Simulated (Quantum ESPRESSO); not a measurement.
**How field gradients follow strain in Ba2ScNbO6 (Fm-3m)**

```
Ba2NbScO6
1.0
    0.00000     4.14417     4.14417
    4.14417     0.00000     4.14417
    4.14417     4.14417     0.00000
Ba Sc Nb O
2 1 1 6
Direct
  0.25000   0.25000   0.25000
  0.75000   0.75000   0.75000
  0.50000   0.50000   0.50000
  0.00000   0.00000   0.00000
  0.75618   0.24382   0.24382
  0.24382   0.75618   0.75618
  0.24382   0.75618   0.24382
  0.75618   0.24382   0.75618
  0.24382   0.24382   0.75618
  0.75618   0.75618   0.24382
```
The geometry is a computed Materials Project entry, not a measured one. It is Ba2ScNbO6 in Fm-3m; whether this form has been observed was not checked. Stability against distortions was not tested. Forces on the atoms reach 0.32 eV/Å at this level. The run has no spin polarisation.

Isotropic strain: all lattice vectors are scaled together, so the volume changes by about three times as much; fractional positions kept.

Method: field gradients by PBE PAW (JTH datasets; density from pw.x of a modified build of Quantum ESPRESSO, gradients reconstructed from it by a script), 22.5 Ha, k-mesh 5×5×5 through Γ. Values are those of the named site's first atom. Cores are frozen. Against all-electron runs on small test molecules, this scheme's |Vzz| missed by −11 % on Sc, −2 to +6 % on O. Ba, Nb had no test against all-electron runs. Spin–orbit coupling is left out, a limit on Ba. The structure is static (0 K, no zero-point motion).

Unchanged cell: Vzz O (a.u.) = 0.015.

Q: How do these values move along the path (lattice scale factor: 0.98, 1.02)?

A: 
```csv
lattice scale factor,Vzz O (a.u.)
0.98,-0.056
1,0.015
1.02,0.083
```

As single numbers, gradients under 0.02 a.u. lie near what cutoff and mesh leave (some 0.003 a.u. in our sweeps); these rows share cutoff and mesh counts, so their differences are steadier.
